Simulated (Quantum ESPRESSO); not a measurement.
**Electric field gradients in Na$_{2}$MoO$_{4}$ (changed cell)**

```yaml
crystal:
  lattice:
    - [0.00000, 4.47048, 4.60595]
    - [4.47048, 0.00000, 4.60595]
    - [4.47048, 4.47048, 0.00000]
  atoms:
    - { symbol: Na, position: [0.62500, 0.62500, 0.62500] }
    - { symbol: Na, position: [0.12500, 0.62500, 0.62500] }
    - { symbol: Na, position: [0.62500, 0.62500, 0.12500] }
    - { symbol: Na, position: [0.62500, 0.12500, 0.62500] }
    - { symbol: Mo, position: [0.00000, 0.00000, 0.00000] }
    - { symbol: Mo, position: [0.25000, 0.25000, 0.25000] }
    - { symbol: O, position: [0.36297, 0.36297, 0.36497] }
    - { symbol: O, position: [0.34091, 0.88503, 0.88703] }
    - { symbol: O, position: [0.36297, 0.36297, 0.90909] }
    - { symbol: O, position: [0.88503, 0.34091, 0.88703] }
    - { symbol: O, position: [0.90909, 0.36497, 0.36297] }
    - { symbol: O, position: [0.88703, 0.88703, 0.88503] }
    - { symbol: O, position: [0.36497, 0.90909, 0.36297] }
    - { symbol: O, position: [0.88703, 0.88703, 0.34091] }
```
The cell was made here from a computed Materials Project entry: strained by +2 % along the cube axis and by -1 % across it, atoms relaxed (PBE without dispersion, pw.x of a modified build of Quantum ESPRESSO, symmetry kept). The parent is Na2MoO4 in Fd-3m; whether this form has been observed was not checked. Stability against distortions was not tested. The run has no spin polarisation.

Principal values are ordered |Vxx| ≤ |Vyy| ≤ |Vzz|, η = (Vxx − Vyy)/Vzz, and C_Q = eQVzz/h is given by its size. Cores are frozen. Against all-electron runs on small test molecules, this scheme's |Vzz| missed by +6 % on Mo, −2 to +6 % on O. Na had no test against all-electron runs. Static lattice: thermal averaging is not included.

Quadrupole moments taken as inputs (sizes, barn, from the tables of PySCF and pymatgen): ²³Na 0.104, ⁹⁵Mo 0.022, ¹⁷O 0.0256.

**Question.** What do the calculations give at each independent site (field gradients by the PAW reconstruction of the field gradient on a scalar-relativistic PBE ground state (Quantum ESPRESSO, JTH datasets), 30 Ha, k-mesh 5×5×5 through Γ)?

**Answer.** 
| site | site symmetry | Vzz (10²¹ V/m²) | η_Q | ∣C_Q∣ (MHz) |
|---|---|---|---|---|
| Na (atoms 1, 2, 3, 4) | 2/m | 1.08 | 0.35 | 2.70 (²³Na) |
| Mo (atoms 5, 6) | -4m2 | -1.63 | 0.00 | 0.87 (⁹⁵Mo) |
| O (atoms 7, 8, 9, 10, 11, 12, …) | m | 2.25 | 0.06 | 1.39 (¹⁷O) |
